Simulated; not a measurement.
ZrTi in space group P-6m2 (No. 187; Zr on 1a, Ti on 1d) at seven volumes, plane-wave PAW LDA, shape and atoms relaxed at each. One row is withheld.

| V (Å³/atom) | P (GPa) |
|---|---|
| 17.314 | 12.19 |
| 17.884 | 7.60 |
| 18.455 | ? |
| 19.026 | 0.00 |
| 19.597 | -3.11 |
| 20.168 | -5.83 |
| 20.738 | -8.21 |

Q: Fit the shown pressures and predict the withheld one.

A: Third-order Birch–Murnaghan: P = (3/2)B₀(x^(7/2) − x^(5/2))[1 + (3/4)(B′ − 4)(x − 1)] with x = (V₀/V)^(2/3). Least squares on the six rows gives V₀ = 19.026 Å³/atom, B₀ = 110.4 GPa, B′ = 3.38. At V = 18.455, x = 1.0205 and P = 3.54 GPa. The run itself gave 3.56 GPa.

The first step of the workflow began from a Materials Project structure, measured or hypothetical; the Crystallography Open Database copy checked does not list it. With Zr and Ti taken as one species the cell has the higher symmetry P6_3/mmc, so it may be an ordered model of a mixed-site phase. Whether it is the stable phase at ambient conditions was not checked. Symmetry was held in the LDA relaxation; whether a distortion lowers the energy is not shown. The run is not spin-polarised.

Potentials: the later of the program's two PAW sets.
